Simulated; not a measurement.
Values for one crystal, relaxed and computed with DFT-PBEsol with PAW potentials; other levels are named.

```yaml
volume_per_atom: 14.37 Å³
electronic_character: metallic (no gap)
zone_centre_stability: no imaginary mode at Γ
highest_zone_centre_frequency: 530 cm^-1
Formation energy from the elements (no fitted shifts): -0.64 eV/atom
Density of states at the Fermi level: 0.18 states/eV per atom (mean over ±0.08 eV)
Gap with spin–orbit coupling: none (metallic)
```

Task: Which compound is it?
A) NbP, I4_1md (Nb on 4a, P on 4a)
B) Mo2N, R-3m (Mo on 6c, N on 3a)
C) MoP2, Cmc2_1 (Mo on 4a, P on 4a, P on 4a)
D) MoN, rock salt

Result: C, MoP2, Cmc2_1 (Mo on 4a, P on 4a, P on 4a)

The workflow started from a Materials Project entry (that database holds measured and hypothetical structures alike); the Crystallography Open Database copy checked does not list it. Whether it is the stable phase at ambient conditions was not checked. Symmetry was held in the PBEsol relaxation. The run is not spin-polarised. As this level gives no gap, phonon frequencies hold no LO–TO term and depend on the k-mesh and smearing (Fermi–Dirac, 0.1 eV here). The references are the lowest solids computed at this level, not always the standard phases. Spin–orbit coupling is left out wherever it is not named.

Potentials: the earlier of the program's two PAW sets. The files were generated under PBE; for other functionals the program regenerates the frozen cores, and for LDA and PBEsol the local potential too.
